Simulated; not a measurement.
ErAg:
```
CELL_PARAMETERS angstrom
      3.59473     0.00000     0.00000
      0.00000     3.59473     0.00000
      0.00000     0.00000     3.59473
ATOMIC_POSITIONS crystal
  Er 0.50000 0.50000 0.50000
  Ag 0.00000 0.00000 0.00000
```
The run started spin-polarised and ended ferromagnetic.

Relaxed with r²SCAN. Special points in fractions of this cell's reciprocal vectors: Γ (0.000, 0.000, 0.000); X (0.000, 0.500, 0.000); M (0.500, 0.500, 0.000); R (0.500, 0.500, 0.500).

List the band energies nearest the Fermi level at these points for the unnamed program at the r²SCAN level (PAW).

In eV from the Fermi level; about four levels below and three above (degenerate sets whole), none deeper than 8.9 eV; points with the same levels are listed once.

```tsv
k	below	above
Γ ↑	-4.44 -4.44 -4.44 -4.41	0.89 0.89 5.04 5.04 5.04
X ↑	-4.33 -4.25 -3.56 -2.64	0.52 1.93 1.93
M ↑	-4.44 -4.44 -4.40 -2.37	0.29 0.29 1.11
R ↑	-4.44 -4.44 -4.44 -1.50 -1.50 -1.50	2.54 6.33 6.33
Γ ↓	-3.32 -3.32 -3.32 -3.32	0.15 0.15 0.15
X ↓	-3.25 -3.25 -3.25 -2.52	0.16 0.21 0.25
M ↓	-3.27 -2.29 -0.14 -0.07	0.26 0.71 0.72
R ↓	-3.32 -3.32 -3.32 -1.36 -1.36 -1.36	0.22 0.22 0.22
```

Space group Pm-3m (CsCl type). The first step of the workflow began from a Materials Project structure, measured or hypothetical; the Crystallography Open Database files this formula in space group No. 221, but the cells were not matched. Its standing as an ambient phase is unchecked. The r²SCAN relaxation kept the symmetry of its start; whether a distortion lowers the energy is not shown. Spin order of the final state: ferromagnetic, the only order run, not a proven ground state. The 4f shell is in the valence, and the state reached may lie above the lowest one. The 4f occupation reached has lower symmetry than the crystal structure: it breaks the fourfold axes, so spin-down levels that would be paired at X and M in full cubic symmetry are split. Other orbital occupations within this spin state were not tried. No Hubbard U is applied. Scalar-relativistic: spin–orbit coupling is off unless named, which matters more the heavier the elements.

Potentials: the later of the program's two PAW sets.
